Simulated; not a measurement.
Given:

TiB₂:
```cif
data_B4Ti2
_chemical_formula_sum 'B4 Ti2'
_space_group_name_H-M_alt 'P 1'
_space_group_IT_number 1
_cell_length_a 5.09074
_cell_length_b 4.64987
_cell_length_c 3.86860
_cell_angle_alpha 72.745
_cell_angle_beta 60.726
_cell_angle_gamma 46.529
loop_
_space_group_symop_operation_xyz
  'x, y, z'
loop_
_atom_site_label
_atom_site_type_symbol
_atom_site_fract_x
_atom_site_fract_y
_atom_site_fract_z
_atom_site_occupancy
B1 B 0.63097 0.36903 0.63097 1
B2 B 0.36903 0.63097 0.36903 1
B3 B 0.61903 0.88097 0.61903 1
B4 B 0.88097 0.61903 0.88097 1
Ti1 Ti 0.00000 0.00000 0.00000 1
Ti2 Ti 0.25000 0.25000 0.25000 1
```

This is the PBE-relaxed structure.

Task: All from PBE (plane waves, PAW), unless another level is named. Predict the electronic character.

Result: metallic (no gap).

Task: And the formation energy from the elements (no fitted shifts)?

Result: 0.097 eV/atom.

Task: Next, the density of states at the Fermi level?

Result: 0.29 states/eV per atom (mean over ±0.08 eV).

Space group Fddd. A made-up cell: these elements were put on the sites of a structure type; neither database checked (COD, Materials Project) lists it. It is not the phase usual at ambient conditions (space group No. 191). The cell was relaxed with PBE under the symmetry of its start; whether a distortion lowers the energy is not shown. No spin polarisation was allowed. The references are the lowest solids computed at this level, not always the standard phases.

Potentials: the later of the program's two PAW sets.
